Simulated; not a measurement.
Fe (hcp (Mg type), P6_3/mmc) at seven volumes, the unnamed program at the r²SCAN level (PAW), shape and atoms relaxed at each. One row is withheld.

| V (Å³/atom) | P (GPa) |
|---|---|
| 8.974 | ? |
| 9.269 | 23.02 |
| 9.565 | 10.56 |
| 9.861 | 0.01 |
| 10.157 | -8.92 |
| 10.453 | -16.47 |
| 10.749 | -22.85 |

Fit the shown pressures and predict the withheld one.

P = (3/2)B₀(x^(7/2) − x^(5/2))[1 + (3/4)(B′ − 4)(x − 1)] with x = (V₀/V)^(2/3). Least squares on the six rows gives V₀ = 9.861 Å³/atom, B₀ = 323 GPa, B′ = 4.57. At V = 8.974, x = 1.0649 and P = 37.79 GPa. The run itself gave 37.75 GPa.

This is a known high-pressure phase of the composition, computed here at zero temperature, both compressed and stretched about its zero-pressure volume. The cell was relaxed with r²SCAN under the symmetry of its start; of distortions, only those at the zone centre were tested. No spin polarisation was allowed.

Potentials: the later of the program's two PAW sets.
